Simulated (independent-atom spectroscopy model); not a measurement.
## Data sheet for DyIn₃ from an independent-atom model

Density 8.585 g/cm³ (from a DFT-relaxed cell); formula mass 507 g/mol; mass fractions Dy 32.1 %, In 67.9 %.

**Neutron scattering length density.** Computed from tabulated neutron scattering lengths and cross sections; absorption goes as the wavelength, and magnetic scattering is left out. The compound holds a resonant absorber, so the scattering length and the 1/v rule are uncertain.

Wavelength 10 Å.

```
Scattering length density                                : 2.97 × 10⁻⁶ Å⁻²
Absorption coefficient                                   : 89.4 cm⁻¹
Incoherent coefficient                                   : 0.571 cm⁻¹
N × coherent cross section (no crystal structure)        : 0.430 cm⁻¹
1/e length, absorption and incoherent                    : 0.111 mm
X-ray scattering length density at Cu Kα (rₑNΣf₁, Henke) : 58.5 × 10⁻⁶ Å⁻²
```

**Ion backscattering.** Simulated ion backscattering from a thin film (Rutherford cross sections with L'Ecuyer screening, mean atomic weights, no energy loss or resonances); ideal resolution, and atoms about as light as the ion give no peak.

Conditions: 0.3 MeV ¹H ions, scattering angle 120°.

```csv
energy (keV),assignment,relative intensity,kinematic factor,cross section (b/sr)
292.2,In,100.0,0.9740,59.6
294.5,Dy,59.6,0.9816,107
```
